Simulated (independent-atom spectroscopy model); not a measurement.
# X-ray fluorescence of Cr₂GeC

Material: Cr₂GeC, density 6.657 g/cm³ (from a DFT-relaxed cell). Simulated primary fluorescence of a thick homogeneous sample (Sherman equation, xraylib cascade cross sections); no secondary enhancement or detector response. Only a fixed set of main lines is modelled (Kα, Kβ; from Sc Lℓ, Lη, Lα, Lβ1-4,6,15, Lγ1-3; from Gd Mα and Mβ, which are rough), and Siegbahn partners within 80 eV are merged at their weighted mean. Lines under 1 keV or 0.3 % are left out.

Conditions: 59.54 keV photons, incidence 90°, take-off 30° from the surface.

```tsv
energy (keV)	assignment	relative intensity	depth (μm)
5.412	Cr Kα1,2	24.6	5.9
5.947	Cr Kβ1,3	4.1	7.7
9.876	Ge Kα1,2	100.0	7.9
10.980	Ge Kβ1,3	18.8	10
11.101	Ge Kβ2	0.42	11
```

The depth is the 1/e sampling depth of each line in this geometry.

No peak is listed for C: its lines are not excited, lie outside the range or fall under the cut.
